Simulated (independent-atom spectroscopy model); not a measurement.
**Simulated characterisation of ZnIn₂O₄**

Density 6.423 g/cm³ (from a DFT-relaxed cell); formula mass 359 g/mol; mass fractions Zn 18.2 %, In 64.0 %, O 17.8 %.

**X-ray fluorescence.** Simulated primary fluorescence of a thick homogeneous sample (Sherman equation, xraylib cascade cross sections); no secondary enhancement or detector response. Only a fixed set of main lines is modelled (Kα, Kβ; from Sc Lℓ, Lη, Lα, Lβ1-4,6,15, Lγ1-3; from Gd Mα and Mβ, which are rough), and Siegbahn partners within 80 eV are merged at their weighted mean. Lines under 1 keV or 0.3 % are left out.

Conditions: 20.216 keV photons, incidence 90°, take-off 30° from the surface.

| energy (keV) | assignment | relative intensity | depth (μm) |
| --- | --- | --- | --- |
| 3.286 | In Lα1,2 | 4.2 | 1.7 |
| 3.487 | In Lβ1 | 2.0 | 2.0 |
| 3.559 | In Lβ3,4 | 1.2 | 2.1 |
| 3.714 | In Lβ2,15 | 0.63 | 2.3 |
| 8.631 | Zn Kα1,2 | 100.0 | 5.4 |
| 9.572 | Zn Kβ1,3 | 17.7 | 6.9 |

The depth is the 1/e sampling depth of each line in this geometry.

**Photoelectron survey.** Simulated without chemical shifts from Dirac-Slater cross sections, dipole angular factors and TPP-2M paths; analyser transmission is flat. The TPP-2M gap parameter is set to 0, which shortens the paths if the solid is an insulator. Listed are full shells bound by more than 14 eV, with kinetic energy above 150 eV and area above 1 % of the strongest (a doublet is listed only if both partners pass the cuts on binding and kinetic energy, and then whole if its stronger partner passes 1 %); Auger lines and the 2s levels of N, O and F are left out, and shallow levels are bands in real solids.

Conditions: photon energy 1486.7 eV, 45° between source and analyser.

| binding energy (eV) | assignment | relative intensity |
| --- | --- | --- |
| 16.9 | In 4d5/2 | 13.1 |
| 17.7 | In 4d3/2 | 9.1 |
| 73.5 | In 4p | 21.9 |
| 88.6 | Zn 3p3/2 | 8.5 |
| 91.4 | Zn 3p1/2 | 4.4 |
| 122.9 | In 4s | 6.2 |
| 139.8 | Zn 3s | 4.3 |
| 443.9 | In 3d5/2 | 100.0 |
| 451.4 | In 3d3/2 | 68.6 |
| 532.0 | O 1s | 36.9 |
| 665.3 | In 3p3/2 | 54.7 |
| 703.2 | In 3p1/2 | 26.1 |
| 827.2 | In 3s | 15.7 |
| 1021.8 | Zn 2p3/2 | 39.3 |
| 1044.9 | Zn 2p1/2 | 19.7 |
| 1196.2 | Zn 2s | 8.3 |
